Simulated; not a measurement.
An unnamed-code run. Input:

Unnamed-code input:
```yaml
crystal:
  lattice:
    - [2.9856022725, 0.0, 0.0]
    - [0.0, 2.9856022725, 0.0]
    - [0.0, 0.0, 2.9856022725]
  atoms:
    - { symbol: Ti, position: [0.0, 0.0, 0.0] }
    - { symbol: Co, position: [0.5, 0.5, 0.5] }
kpoints:
  mp_grid: { grid: [14, 14, 14] }
  band_path:
    path:
      - [[0.0, 0.0, 0.0], [0.0, 0.5, 0.0], [0.5, 0.5, 0.0], [0.0, 0.0, 0.0], [0.5, 0.5, 0.5], [0.0, 0.5, 0.0]]  # Γ-X-M-Γ-R-X
      - [[0.5, 0.5, 0.5], [0.5, 0.5, 0.0]]  # R-M
    npoints: 18
basis: { xc_grid: 2 }
hamiltonian:
  xc: pbe
  pseudopotentials: { kind: paw }
magnetization: { spin_polarized: true }
scf:
  n_extra_bands: 9
  convergence: { dr2_threshold: 0.0000000001 }
  occupations: { method: gaussian, width: 0.1 }
checkpoint: { write: metal.run }
output:
  forces: true
  stress: true
  eigenvalues: true
  cutoff_correction: 700 eV
  dos:
    e_range: [-15.0, 12.0]
    de: 0.05
    nscf_kmesh: { grid: [21, 21, 21] }
    projected: { site_lists: { cell: [Co, Ti] } }
```

Output (shortened):

```
Pseudopotentials: kind: paw
Pseudopotential: Ti, paw, valence charge 12
Pseudopotential: Co, paw, valence charge 17
Functional definition: PBE
Crystal: 2 atoms, lattice volume = 26.613 Å³
Basis set: ecut = 420 eV, 485 PW (Γ), exchange–correlation on 40×40×40 points (8 copies of the dense FFT grid, shifted against one another)
Bands: 24, of which v1, the nominal top of the filled ones, is band 15 counted from 1 (14 counted from 0)
Symmetry: 48 space group operations
Space group: Pm-3m (ITA 221), of the structure as read, at distance tolerance 3.0e-5 Å
k-points: 120 of 2744
Initial density: superposition of atomic densities (chi_scale 0.1, normalization cell)
Initial wavefunctions: pseudopotential atomic-orbital guess
Eigensolver: davidson
Functional: x = pbe(κ = 0.804, μ = 0.2195149727645171), c = pbe(β = 0.06672455060314922)
SCF iter   1: F=—  HF=-7626.789082 eV  |F-HF|=—  |Δ(HF+E_count)|=         —  Δρ=7.30e-2 (↑4.07e-2 ↓7.30e-2)  dr2=2.24e0  dr2_m=1.28e-1  M=0.935 μB ∫|m|=1.181 μB  β_m=0.30  ethr=3.10e-3  ⟨swp⟩=4.2  Hψ=21480  notcnv=0  defer=39
Mixer restart at iter 1: flushing history
all-band conjugate gradients solve this SCF's bands
preconditioner: auto → none
SCF iter   2: F=—  HF=-7625.984531 eV  |F-HF|=—  |Δ(HF+E_count)|=   8.05e-1  Δρ=3.30e-2 (↑2.88e-2 ↓3.30e-2)  dr2=8.71e-1  dr2_m=6.86e-2  M=0.928 μB ∫|m|=1.173 μB  β_m=0.39  ethr=3.10e-3  ⟨swp⟩=2.7  Hψ=10370  notcnv=0  defer=764
SCF iter   3: F=—  HF=-7626.235194 eV  |F-HF|=—  |Δ(HF+E_count)|=   2.51e-1  Δρ=2.37e-2 (↑7.46e-3 ↓2.37e-2)  dr2=1.12e-1  dr2_m=2.68e-2  M=0.909 μB ∫|m|=1.194 μB  β_m=0.39  ethr=3.00e-3  ⟨swp⟩=2.4  Hψ=9184  notcnv=0  defer=764
SCF iter   4: F=—  HF=-7626.397129 eV  |F-HF|=—  |Δ(HF+E_count)|=   1.62e-1  Δρ=1.14e-2 (↑1.14e-2 ↓7.68e-3)  dr2=3.75e-2  dr2_m=7.06e-3  M=0.912 μB ∫|m|=1.167 μB  β_m=0.58  ethr=3.87e-4  ⟨swp⟩=2.0  Hψ=9111  notcnv=0  defer=784
SCF iter   5: F=—  HF=-7626.576490 eV  |F-HF|=—  |Δ(HF+E_count)|=   1.79e-1  Δρ=9.16e-3 (↑9.12e-3 ↓9.16e-3)  dr2=5.91e-2  dr2_m=5.62e-4  M=0.903 μB ∫|m|=1.138 μB  β_m=0.79  ethr=1.29e-4  ⟨swp⟩=2.0  Hψ=8427  notcnv=0  defer=783
SCF iter   6: F=—  HF=-7626.623331 eV  |F-HF|=—  |Δ(HF+E_count)|=   4.68e-2  Δρ=3.20e-3 (↑2.02e-3 ↓3.20e-3)  dr2=5.36e-3  dr2_m=1.32e-4  M=0.892 μB ∫|m|=1.118 μB  β_m=0.90  ethr=1.29e-4  ⟨swp⟩=2.1  Hψ=8770  notcnv=0  defer=783
SCF iter   7: F=—  HF=-7626.626545 eV  |F-HF|=—  |Δ(HF+E_count)|=   3.21e-3  Δρ=4.87e-4 (↑2.78e-4 ↓4.87e-4)  dr2=1.07e-4  dr2_m=3.68e-6  M=0.887 μB ∫|m|=1.110 μB  β_m=0.89  ethr=1.85e-5  ⟨swp⟩=2.1  Hψ=9078  notcnv=0  defer=783
SCF iter   8: F=—  HF=-7626.626585 eV  |F-HF|=—  |Δ(HF+E_count)|=   3.99e-5  Δρ=2.47e-4 (↑5.96e-5 ↓2.47e-4)  dr2=7.87e-6  dr2_m=5.12e-6  M=0.887 μB ∫|m|=1.107 μB  β_m=0.95  ethr=3.68e-7  ⟨swp⟩=2.0  Hψ=8272  notcnv=0  defer=783
SCF iter  15: F=-7626.626586 eV  HF=-7626.626586 eV  |F-HF|=1.00e-11  |Δ(HF+E_count)|=  7.28e-12  Δρ=1.14e-7 (↑9.27e-8 ↓1.14e-7)  dr2=1.02e-11  dr2_m=3.42e-14  M=0.887 μB ∫|m|=1.106 μB  ethr=1.00e-12  ⟨swp⟩=6.9  Hψ=22442  notcnv=0
SCF 1 converged in 15 iterations: F = -7626.626586 eV  dr2 = 1.02e-11
NSCF: frozen V_eff on 110 k-points
NSCF: frozen V_eff on 286 k-points
SCF converged after 15 iterations
Magnetization: 0.8867 μB (14.9433 up, 14.0567 down)
Absolute magnetization: 1.1113 μB (∫|ρ↑−ρ↓|, with the PAW one-centre terms)
Spin contamination: 0.0734 ħ² per cell (⟨S²⟩ above its minimum at these occupations)
Per-site moments (μB) at R_I (Å): [(-0.032324524538556845, 1.0665630581023897), (0.9889750483351781, 1.0665630581023897)]
Free energy (F): -7626.626586 eV
Harris-Foulkes:  -7626.626586 eV  (|F-HF|=1.00e-11)
Internal energy: -7626.617087 eV  (E = F + TS)
E sigma→0 (E₀):  -7626.621836 eV
Entropy (-TS):   -0.009499 eV (-4.750 meV/atom)
Estimated correction to a cutoff of 700 eV: -0.005482 eV
Fermi energy:    16.651867 eV
--- Per-component energies (eV) ---
  E_band       = -404.773309
  E_kinetic    = 729.209957
  E_local      = -3882.156300  (includes V_loc(G=0)·N_el)
  E_nonlocal   = 459.836582
  E_hartree    = 1638.610895
  E_xc         = -257.691218
  E_vxc        = -328.745015  (∫ρ·V_xc dr)
  E_paw        = -2562.738595  (= ΣΔE_a)
  E_vpaw       = -660.140337  (= ΣTr[D̂ρ^β])
  E_aug_tail   = 0.000175  (compensation charges beyond the density's cutoff)
  E_ewald      = -3751.688582
  E_smearing   = -0.009499  (= −TS)
  E_closure    = 0.000000  (closes the sum)
  Σ components = -7626.626586   (vs F -7626.626586, Δ=0.00e0)
  [band-id]    e_kinetic+e_local+e_nonlocal+2·e_hartree+e_vxc+e_vpaw+e_augmentation_tail = -404.773150   (vs E_band -404.773309, Δ=1.60e-4)
--- Forces (eV/Å), atoms counted from 1 ---
  atom   1  Ti     0.00000000     0.00000000     0.00000000
  atom   2  Co     0.00000000     0.00000000     0.00000000
  max |Σ_I F_I| component: 0.0 eV/Å
--- Stress (GPa, compression-positive) ---
       -0.008058       0.000000       0.000000
        0.000000      -0.008058       0.000000
        0.000000       0.000000      -0.008058
  P = ⅓ Tr σ = -0.0081 GPa (-0.081 kbar)
  The stress holds the Pulay correction. Without it, at fixed plane waves, as pw.x and ABINIT print it: P = -0.0911 GPa
  The stress includes an estimate of the error left by incomplete SCF convergence (largest component -0.0001 GPa).
--- Band table (eV; the first three rows and the last of 240) ---
  k-point 0 ↑: bands = ["-79.1046", "-42.3664", "-42.3664", "-42.3664", "-40.4230", "-16.5322", "-16.5322", "-16.5322", "8.9403", "12.4447", "12.4447", "14.7679", "14.7679", "14.7679", "17.1447", "17.1447", "19.3523", "19.3523", "19.3523", "25.5204", "25.5204", "25.5204", "31.9346", "31.9346"]
  k-point 1 ↑: bands = ["-79.1046", "-42.3681", "-42.3663", "-42.3663", "-40.4209", "-16.5474", "-16.5311", "-16.5311", "9.0416", "12.4843", "12.4894", "14.7601", "14.7601", "14.7839", "17.1013", "17.1626", "19.2132", "19.2132", "19.3324", "25.0229", "25.7600", "25.7600", "31.8794", "32.2609"]
  k-point 2 ↑: bands = ["-79.1044", "-42.3726", "-42.3661", "-42.3661", "-40.4150", "-16.5900", "-16.5281", "-16.5281", "9.3401", "12.5998", "12.6135", "14.7392", "14.7392", "14.8295", "16.9746", "17.2003", "18.8600", "18.8600", "19.2757", "23.8935", "26.4153", "26.4153", "31.7191", "32.7889"]
  k-point 119 ↓: bands = ["-77.9330", "-41.2446", "-41.2446", "-41.2446", "-40.3506", "-16.7803", "-16.7803", "-16.7803", "14.3391", "14.3391", "14.3391", "14.5506", "14.5506", "14.5506", "16.7419", "16.7419", "19.8132", "19.8132", "23.7919", "25.0122", "25.0122", "25.0122", "26.4313", "26.4313"]
  band table: 24 of 24 bands, residual norms ≤ 1.0e-3 eV
```

Cost: roughly 29 core-seconds on shared cores.

Symmetry was held in the PBE relaxation. The run started spin-polarised, from site moments left out of the input above. Spin order of the final state: ferromagnetic, chosen from 3 collinear starts compared on coarse meshes (ties went to the first, and starts can fall back to one state), not a proven ground state.

Potentials: the later of the program's two PAW sets.

The unnamed code is a plane-wave DFT program.
